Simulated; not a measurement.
InSb (wurtzite, P6_3mc) at seven volumes, PBE in a plane-wave PAW code, shape and atoms relaxed at each. One row is withheld.

| V (Å³/atom) | P (GPa) |
|---|---|
| 33.222 | 4.34 |
| 34.317 | ? |
| 35.412 | 1.20 |
| 36.507 | 0.00 |
| 37.603 | -1.01 |
| 38.698 | -1.85 |
| 39.793 | -2.55 |

**Question.** Fit the shown pressures and predict the withheld one.

**Answer.** P = (3/2)B₀(x^(7/2) − x^(5/2))[1 + (3/4)(B′ − 4)(x − 1)] with x = (V₀/V)^(2/3). Least squares on the six rows gives V₀ = 36.506 Å³/atom, B₀ = 36.5 GPa, B′ = 4.90. At V = 34.317, x = 1.0421 and P = 2.63 GPa. The run itself gave 2.63 GPa.

The workflow started from a Materials Project entry (that database holds measured and hypothetical structures alike); the Crystallography Open Database copy checked does not list it. It is not the phase usual at ambient conditions (space group No. 216). The cell was relaxed with PBE under the symmetry of its start; its stability against distortions is not shown here. Spin–orbit coupling is left out wherever it is not named.

Potentials: the later of the program's two PAW sets.
